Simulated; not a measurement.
Te3As2:
```cif
data_As6Te9
_chemical_formula_sum 'As6 Te9'
_space_group_name_H-M_alt 'R-3m :H'
_space_group_IT_number 166
_space_group_name_Hall '-R 3 2"'
_cell_length_a 4.06700
_cell_length_b 4.06700
_cell_length_c 30.63249
_cell_angle_alpha 90.000
_cell_angle_beta 90.000
_cell_angle_gamma 120.000
loop_
_atom_site_label
_atom_site_type_symbol
_atom_site_symmetry_multiplicity
_atom_site_Wyckoff_symbol
_atom_site_fract_x
_atom_site_fract_y
_atom_site_fract_z
_atom_site_occupancy
As1 As 6 c 0.00000 0.00000 0.39387 1
Te1 Te 3 a 0.00000 0.00000 0.00000 1
Te2 Te 6 c 0.00000 0.00000 0.22103 1
```
(The calculation used a cell of 5 atoms; values per cell refer to that cell.)

Relaxed at zero pressure with the unnamed program at the r²SCAN level (PAW).

**Question.** The volume is raised by 6 % and shape and atoms relax at that volume. What pressure results, and how do the axes share the change?

**Answer.** -0.7 GPa; a 0.2 %, b 0.2 %, c 5.5 %; the energy rises by 4 meV/atom.

**Question.** Give the new structure.

**Answer.** 
Space group R-3m, hexagonal axes (No. 166); a = b = 4.077 Å, c = 32.318 Å, α = β = 90.00°, γ = 120.00°

| atom | site | symmetry | x | y | z |
|---|---|---|---|---|---|
| As | 6c | 3m | 0.0000 | 0.0000 | 0.3910 |
| Te | 3a | -3m | 0.0000 | 0.0000 | 0.0000 |
| Te | 6c | 3m | 0.0000 | 0.0000 | 0.2266 |

The phase is kept; no other phase was compared at this pressure.

The start of the workflow was typed in or built on a structure type; neither database checked (COD, Materials Project) lists it. COD files the formula under space group No. 12. Whether it is the stable phase at ambient conditions was not checked. The cell was relaxed with r²SCAN under the symmetry of its start; its stability against distortions is not shown here. The volume moved by 23 % from the start of the relaxation. Spin–orbit coupling is left out wherever it is not named.

Potentials: the earlier of the program's two PAW sets. The files were generated under PBE; for other functionals the program regenerates the frozen cores, and for LDA and PBEsol the local potential too.
